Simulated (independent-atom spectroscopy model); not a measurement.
Simulated: angle-resolved photoelectron peak ratio of a uniform film on a substrate, with effective attenuation lengths from TPP-2M inelastic mean free paths (nominal band gaps) corrected for elastic scattering by the single-scattering albedo, Dirac-Hartree-Slater cross sections, magic-angle geometry in the dipole approximation. Angles are from the surface normal. Film TaN (13.35 g/cm³) on SrTiO₃ (5.12 g/cm³), photon energy 1486.7 eV, peaks Ta 4d5/2 (film) and O 1s (substrate).

Attenuation lengths: 1.43 nm for the film peak in the film, 1.15 nm for the substrate peak in the film and 1.58 nm in the substrate.

**Question.** The model is R = R∞·[1 − exp(−d/(L_f cos θ))]/exp(−d/(L_s cos θ)), with L_f and L_s the lengths of the film and substrate peaks in the film, and R∞ = 2.334 the ratio of the two bulk signals. How thick is the film?

```tsv
emission angle (°)	film/substrate ratio
0	2.16
10	2.21
20	2.37
30	2.68
40	3.26
45	3.72
50	4.38
55	5.37
```

**Answer.** d = 0.84 nm. At normal emission 1 − exp(−d/L_f) = 0.445 and exp(−d/L_s) = 0.481, which gives R ≈ 2.16.
